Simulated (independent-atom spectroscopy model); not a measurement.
Calculated thin-foil intensities (RBEB ionisation, xraylib yields and rates) for an ideal detector. Only a fixed set of main lines is modelled (Kα, Kβ; from Sc Lℓ, Lη, Lα, Lβ1-4,6,15, Lγ1-3; from Gd Mα and Mβ, which are rough), and Siegbahn partners within 80 eV are merged at their weighted mean. Lines under 0.5 % are left out. Conditions: 60 keV beam, spectrum up to 20 keV.

Question: Every element of the compound shows at least one peak. Which elements are present, and in what ratio?

| energy (keV) | relative intensity |
| --- | --- |
| 0.525 | 83.7 |
| 0.957 | 5.2 |
| 0.984 | 2.1 |
| 1.098 | 100.0 |
| 1.125 | 45.5 |
| 1.193 | 5.6 |
| 9.243 | 65.8 |
| 10.263 | 9.3 |

In this model the signal per atom, relative to the largest, is 0.558 for the peak at 0.525, 1.00 for the peak at 1.098.

Answer: Ga₂O₃. Assignments: 0.525 O Kα1,2, 0.957 Ga Lℓ, 0.984 Ga Lη, 1.098 Ga Lα1,2, 1.125 Ga Lβ1, 1.193 Ga Lβ3,4, 9.243 Ga Kα1,2, 10.263 Ga Kβ1,3. Intensity over signal per atom gives O 83.7/0.558 ≈ 150, Ga 100.0/1.00 ≈ 100, in the ratio 3 : 2.
